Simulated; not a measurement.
**Data sheet: VN (DFT)**

VN:
```
CELL_PARAMETERS angstrom
      2.71739     0.00000     0.00000
     -1.35869     2.35333     0.00000
      0.00000     0.00000     5.26034
ATOMIC_POSITIONS crystal
  V  0.00000 0.00000 0.00000
  V  0.00000 0.00000 0.50000
  N  0.66667 0.33333 0.75000
  N  0.33333 0.66667 0.25000
```

Space group P6_3/mmc (No. 194), NiAs type; conventional cell a = 2.7174 Å, b = 2.7174 Å, c = 5.2603 Å, α = 90.00°, β = 90.00°, γ = 120.00°.

Method: PBEsol in a plane-wave PAW code. Geometry: relaxed at this level of theory. Other levels are named where they apply.

**Cell and energy**

* **Volume per atom**: 8.41 Å³
* **Density**: 6.41 g/cm³
* **Formation energy from the elements (no fitted shifts)**: -1252 meV/atom

**Electronic structure**

* **Electronic character**: metallic (no gap)
* **Density of states at the Fermi level**: 0.51 states/eV per atom (mean over ±0.08 eV)

**Mechanics**

Bulk modulus (Birch–Murnaghan fit): 345 GPa
Pressure derivative B′: 4.3
Elastic constants (relaxed ions, GPa): C11 = 574, C12 = 200, C13 = 198, C33 = 860, C44 = 316
Mechanical stability: stable (all eigenvalues of C positive)
Hill bulk and shear moduli: 350 and 250 GPa
Young's modulus: 606 GPa
Poisson's ratio: 0.21
Debye temperature from the elastic constants: 1010 K

**Charges**

Bader charges: V +1.49, N -1.49 e

The workflow started from a Materials Project entry (that database holds measured and hypothetical structures alike); the Crystallography Open Database copy checked does not list it. It is not the phase usual at ambient conditions (space group No. 225). The cell was relaxed with PBEsol under the symmetry of its start; its stability against distortions is not shown here. The run is not spin-polarised. As this level gives no gap, shear constants depend on the k-mesh and smearing (Fermi–Dirac, 0.1 eV here). On the denser mesh and wider smearing of the elastic run this cell carries a stress of 0.7 GPa. The references are the lowest solids computed at this level, not always the standard phases (solids in place of the gases).

Potentials: the later of the program's two PAW sets.
